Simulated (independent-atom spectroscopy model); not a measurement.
## LiCaGaF₆: microprobe k-ratios

Material: LiCaGaF₆, density 3.351 g/cm³ (from a DFT-relaxed cell). Simulated microprobe data: single-scattering Monte Carlo (8000 tracks, Dirac elastic cross sections, Joy-Luo stopping), k-ratios against notional pure-element standards, absorption on the way out, no fluorescence or Coster-Kronig feeding. H to Be give no line. Absorption of lines under 1 keV comes from tables that are poor there, so their k-ratios are uncertain by tens of per cent; lines near an edge of the matrix are ill-defined too.

Input settings:

```yaml
task: "epma"
elements: ["Li", "Ca", "Ga", "F"]
counts: [1, 1, 1, 6]
density: 3.351   # g/cm^3
beam_energy: 20.0   # keV
take_off_angle: 40   # deg
```

Beam 20 keV at normal incidence, take-off angle 40°.

```tsv
line	mass share (%)	k-ratio	k / mass fraction	escaping fraction	mean depth (nm)
Ca Kα	17.4	0.167	0.96	0.90	840
Ga Kα	30.2	0.259	0.86	0.99	610
F Kα	49.4	0.218	0.44	0.26	970
```

Run: 0.83 s of CPU time on 1 thread of Intel(R) Xeon(R) Processor @ 2.60GHz (shared host), peak memory 0.87 GiB. The time includes the standards where they had not yet been cached.
